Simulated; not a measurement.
# Compressing Hf2Hg

Level of theory: DFT PBEsol, scalar-relativistic, plane waves, PAW. Run with 420 eV cutoff, 18×18×18 k-mesh, Gaussian smearing of 0.10 eV, no spin polarisation.

Reference structure (relaxed):

```
CELL_PARAMETERS angstrom
-1.64632 1.64632 5.80855
1.64632 -1.64632 5.80855
1.64632 1.64632 -5.80855
ATOMIC_POSITIONS crystal
Hf 0.66552 0.66552 0.00000
Hf 0.33448 0.33448 0.00000
Hg 0.00000 0.00000 0.00000
```

Cell and atoms are relaxed at each pressure within the symmetry of the start, at zero temperature, so transitions that lower the symmetry aren't seen. The k-mesh given is that at zero pressure and may differ at others. a, b and c are the lengths of the cell vectors above. ΔH is E + PV over the energy at zero pressure.

Spin–orbit coupling is left out, which can shift energies with elements as heavy as these.

| P (GPa) | V (Å³/atom) | V/V0 | a (Å) | b (Å) | c (Å) | α (°) | β (°) | γ (°) | ΔH (eV/atom) |
| --- | --- | --- | --- | --- | --- | --- | --- | --- | --- |
| -3 | 21.53 | 1.026 | 6.311 | 6.311 | 6.311 | 149.5 | 149.5 | 43.7 | -0.398 |
| 0 | 20.99 | 1.000 | 6.258 | 6.258 | 6.258 | 149.5 | 149.5 | 43.7 | 0.000 |
| 3 | 20.52 | 0.977 | 6.211 | 6.211 | 6.211 | 149.5 | 149.5 | 43.7 | 0.389 |
| 8 | 19.84 | 0.945 | 6.144 | 6.144 | 6.144 | 149.5 | 149.5 | 43.6 | 1.018 |
| 15 | 19.04 | 0.907 | 6.066 | 6.066 | 6.066 | 149.6 | 149.6 | 43.6 | 1.866 |

Cost: 5 of the runs behind this (inputs of 3 atoms) took 87 s to 2.9 min of wall time each (median 92 s), on one thread (processor not recorded). For example: PBEsol cell relaxation, 2.9 min. Launch command of the longest: `dft run input.yaml --threads 1 --pin off --max-ram 1331MiB --backend cpu --events-out ev --progress --plain --runs-dir out`. The program was a development build.
